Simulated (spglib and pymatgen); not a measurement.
An unreduced description of a crystal follows.

```cif
data_C4Ca2
_chemical_formula_sum 'C4 Ca2'
_space_group_name_H-M_alt 'P 1'
_space_group_IT_number 1
_cell_length_a 7.41577
_cell_length_b 7.15780
_cell_length_c 7.48193
_cell_angle_alpha 79.101
_cell_angle_beta 31.619
_cell_angle_gamma 106.968
loop_
_space_group_symop_operation_xyz
  'x, y, z'
loop_
_atom_site_label
_atom_site_type_symbol
_atom_site_fract_x
_atom_site_fract_y
_atom_site_fract_z
_atom_site_occupancy
C1 C 0.35074 0.18709 0.21671 1
C2 C 0.85680 0.81445 0.21671 1
C3 C 0.23424 0.28337 0.21671 1
C4 C 0.72818 0.65601 0.21671 1
Ca1 Ca 0.04600 0.53264 0.21671 1
Ca2 Ca 0.53898 0.93782 0.21671 1
```

Question: Determine the space group and list the independent atoms.

Answer: Monoclinic, point group 2/m, Pearson symbol mS12; the primitive cell holds 6 atoms. Sites, in one of the equivalent choices of origin:

Space group C2/m (No. 12); a = 7.1578 Å, b = 3.8306 Å, c = 7.4158 Å, α = 90.00°, β = 106.97°, γ = 90.00°

```
atom  site  symmetry       x       y       z
----  ----  --------  ------  ------  ------
Ca      4i         m  0.2026  0.0000  0.2465
C       4i         m  0.0792  0.0000  0.5643
C       4i         m  0.4519  0.0000  0.0582
```

The structure is the DFT-relaxed one (GGA, GGA+U or r2SCAN) of Materials Project entry mp-917. By spglib and pymatgen, symprec 0.01 Å.
